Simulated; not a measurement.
A geometry of Sn away from equilibrium: the start of the relaxation of a generated cell, Sn built in the AFLOW prototype A_hP6_194_h (as in C). Method: PBEsol (plane waves to 420 eV, PAW, scalar-relativistic). Γ-centred k-mesh 6×6×8 on the run's cell (coarser than for final values), Fermi–Dirac smearing 0.05 eV.

```xyz
6
Lattice="6.9374 0.0000 0.0000 -3.4687 6.0080 0.0000 0.0000 0.0000 3.9466" Properties=species:S:1:pos:R:3 pbc="T T T"
Sn     0.0000     5.3830     0.9867
Sn     2.2756     2.6915     2.9600
Sn    -1.1931     3.3165     0.9867
Sn     3.4687     0.6249     2.9600
Sn     1.1931     3.3165     0.9867
Sn     4.6618     2.6915     2.9600
```

**Question.** Which atoms carry the largest force, and which way does it point?

**Answer.** 2.77 eV/Å, on Sn1, Sn2, Sn3, Sn4, Sn5, Sn6 (atoms numbered as listed); on Sn5 its components are (2.40, -1.38, 0.00).

**Question.** What is the pressure?

**Answer.** +56.9 GPa, compression positive.

**Question.** How far above the relaxed end point is this geometry?

**Answer.** 2.15 eV/atom; the path ends in P6₃/mmc (No. 194) (AFLOW prototype A_hP6_194_h (as in C)).

No spin polarisation in the result.

The run could not lose the symmetry of its start: the end is stationary, and may be a saddle point rather than a minimum.

The end of the path is a generated cell of Sn: the first start was made by placing the elements on the sites of a structure type, and the end was not matched to a known phase here, so it may be hypothetical. Known forms of Sn include space group No. 141, 227.
